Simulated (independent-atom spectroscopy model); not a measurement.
Calculated for a thin film: kinematic factor at the mean atomic weight, Rutherford cross section in the laboratory frame with L'Ecuyer screening, area = atoms × cross section. Energy loss, isotope splitting and nuclear resonances are left out, resolution is ideal, and atoms about as light as the ion give no peak. Conditions: 0.3 MeV ¹H ions, scattering angle 160°.

Problem. Which composition gives this spectrum?

```csv
energy (keV),relative intensity
234.9,8.2
286.9,60.7
290.0,100.0
291.6,64.9
```

In this model the signal per atom, relative to the largest, is 0.0209 for the peak at 234.9, 0.467 for the peak at 286.9, 0.770 for the peak at 290.0, 1.00 for the peak at 291.6.

A. BaSr₂In₆O₁₂
B. Ba₂Sr₃In₂O₁₂
C. Ba₂Sr₂InO₇
D. BaSr₂In₂O₆

Solution. D. Assignments: 234.9 O, 286.9 Sr, 290.0 In, 291.6 Ba. Intensity over signal per atom gives O 8.2/0.0209 ≈ 390, Sr 60.7/0.467 ≈ 130, In 100.0/0.770 ≈ 130, Ba 64.9/1.00 ≈ 65, in the ratio 6 : 2 : 2 : 1.
